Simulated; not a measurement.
# Property card for V$_{2}$O$_{3}$

V2O3:
```yaml
crystal:
  lattice:
    - [2.38765, 1.37851, 4.74503]
    - [-2.38765, 1.37851, 4.74503]
    - [0.00000, -2.75702, 4.74503]
  atoms:
    - { symbol: V, position: [0.16030, 0.16030, 0.16030] }
    - { symbol: V, position: [0.83970, 0.83970, 0.83970] }
    - { symbol: V, position: [0.33970, 0.33970, 0.33970] }
    - { symbol: V, position: [0.66030, 0.66030, 0.66030] }
    - { symbol: O, position: [0.57566, 0.25000, 0.92434] }
    - { symbol: O, position: [0.42434, 0.75000, 0.07566] }
    - { symbol: O, position: [0.75000, 0.07566, 0.42434] }
    - { symbol: O, position: [0.25000, 0.92434, 0.57566] }
    - { symbol: O, position: [0.07566, 0.42434, 0.75000] }
    - { symbol: O, position: [0.92434, 0.57566, 0.25000] }
```
The run is spin-polarised; directions of the spins, atom by atom: ↑ ↑ ↑ ↑ 0 0 0 0 0 0.

Space group R-3c (No. 167), corundum; conventional cell a = 4.7753 Å, b = 4.7753 Å, c = 14.2351 Å, α = 90.00°, β = 90.00°, γ = 120.00°.

Method: PBEsol in a plane-wave PAW code. The cell and atoms are relaxed at this level. Other levels are named where they apply.

### Cell and energy

```yaml
volume_per_atom: 9.37 Å³
density: 5.31 g/cm³
Formation energy from the elements (no fitted shifts): -2.32 eV/atom
```

### Electronic structure

```yaml
electronic_character: metallic (no gap)
Density of states at the Fermi level: 0.15 states/eV per atom (mean over ±0.08 eV)
```

### Magnetism

```yaml
magnetic_order: ferromagnetic
net_moment: 0.44 μB per atom
```

### Mechanics

```yaml
Bulk modulus (Birch–Murnaghan fit): 2490 kbar
Pressure derivative B′: 4.0
Elastic constants (relaxed ions, GPa): C11 = 342, C12 = 153, C13 = 207, C14 = -21.8, C33 = 421, C44 = 157
mechanical_stability: stable (all eigenvalues of C positive)
hill_bulk_and_shear_moduli: 245 and 112 GPa
Young's modulus: 291 GPa
Poisson's ratio: 0.30
debye_temperature_from_the_elastic_constants: 724 K
```

The PBEsol relaxation kept the symmetry of its start. Spin order of the final state: ferromagnetic, chosen from 5 collinear starts compared on coarse meshes (ties went to the first, and starts can fall back to one state), not a proven ground state. No Hubbard U is applied. The compound may be a true metal, but semilocal functionals without U, or a wrong spin order, can also close a gap. As this level gives no gap, shear constants depend on the k-mesh and smearing (Fermi–Dirac, 0.1 eV here). The references are the lowest solids computed at this level, not always the standard phases (solids in place of the gases).

Potentials: the earlier of the program's two PAW sets. The files were generated under PBE; for other functionals the program regenerates the frozen cores, and for LDA and PBEsol the local potential too.
